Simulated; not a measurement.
GaN:
Space group P6₂22 (No. 180); a = 3.125 Å, b = 3.125 Å, c = 7.371 Å, α = 90.00°, β = 90.00°, γ = 120.00°

| atom | site | symmetry | x | y | z |
|---|---|---|---|---|---|
| Ga | 3d | 222 | 0.5000 | 0.0000 | 0.5000 |
| N | 3c | 222 | 0.5000 | 0.0000 | 0.0000 |

Relaxed at zero pressure with plane-wave PAW r²SCAN.

### Question
The volume is raised by 9 % and shape and atoms relax at that volume. What pressure results, and how do the axes share the change?

### Answer
-14.7 GPa; a 3.2 %, b 3.2 %, c 2.3 %; the energy rises by 47 meV/atom.

### Question
The gap sampled on the k-mesh is 1.89 eV before. And after?

### Answer
1.16 eV.

### Question
Give the new structure.

### Answer

Space group P6₂22 (No. 180); a = b = 3.2260 Å, c = 7.5378 Å, α = β = 90.00°, γ = 120.00°

```
atom  site  symmetry       x       y       z
----  ----  --------  ------  ------  ------
Ga      3d       222  0.5000  0.0000  0.5000
N       3c       222  0.5000  0.0000  0.0000
```

The phase is kept; no other phase was compared at this pressure.

Space group P6_222. The start of the workflow was typed in or built on a structure type; neither database checked (COD, Materials Project) lists it. It is not the phase usual at ambient conditions (space group No. 186, 216). The r²SCAN relaxation kept the symmetry of its start; whether a distortion lowers the energy is not shown. Spin–orbit coupling is left out wherever it is not named.

Potentials: the later of the program's two PAW sets.
